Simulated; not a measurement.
# Calculated gradients around a point defect for CaF2 with Ga replacing Ca

Defect: Ga replacing Ca, cell charge +1, 24 atoms; a supercell of CaF2 (fluorite type, Fm-3m) built from a refined structure from the COD, with the ions relaxed around the defect (PBE).

Space group Fm-3m (No. 225); a = 10.9240 Å.

```
site  Wyckoff  site symmetry       x       y       z
  Ga       4a           m-3m  0.0000  0.0000  0.0000
 Ca2      24d           m.mm  0.2500  0.2500  0.0000
 Ca8       4b           m-3m  0.5000  0.5000  0.5000
  F9      32f            .3m  0.1136  0.1136  0.1136
 F12      32f            .3m  0.6283  0.3717  0.3717
```

One atom of each set is listed; the run and its k-mesh use a cell of 24 atoms with edges of 7.72, 7.72, 7.72 Å.

All values are calculated (DFT, PBE, plane waves and PAW, scalar-relativistic, 420 eV cutoff, Γ-centred 3×3×3 k-points, Fermi–Dirac smearing 0.01 eV, cell charge +1), not measured.

Conventions: |V_zz| ≥ |V_yy| ≥ |V_xx|, η = (V_xx − V_yy)/V_zz, C_Q = eQV_zz/h.

A dash for C_Q marks nuclei without such a moment.

Task: What gradients do the nuclei at and around the defect feel?

Result: The run is not spin-polarised.

```csv
site,atoms alike,distance (Å),to the next image (Å),V_zz (10²¹ V/m²),η,C_Q (MHz)
Ga,1,0.00,7.72,0.00,–,0
F9,8,2.15,6.10,7.36,0.00,–
Ca2,6,3.86,3.86,-1.21,0.12,1.19
F12,8,4.52,4.52,0.63,0.00,–
Ca8,1,5.46,5.46,0.00,–,0
```

In the pure host every site is cubic and has no gradient, so all of these come from the defect and its images.

The impurity has 8 F at 2.15 Å.

The defect repeats with the cell of 24 atoms, so it feels its images. Ca2, F12 and Ca8 lie about as near to a second image as to the first, so V_zz and η there (zeros too) aren't those beside a lone defect. The relaxation keeps the site symmetry m-3m of the start, so the impurity can't leave its site; a start off the site could end lower. A uniform background compensates the cell's charge.

Cost: the run behind this (24 atoms in its input) took 45 s on one thread of Arm Neoverse V2. Command: `dft run input.yaml --threads 1 --pin off --max-ram 2560MiB --backend cpu --events-out ev --progress --plain --runs-dir out`. The machine was shared with other jobs. The program was a development build.
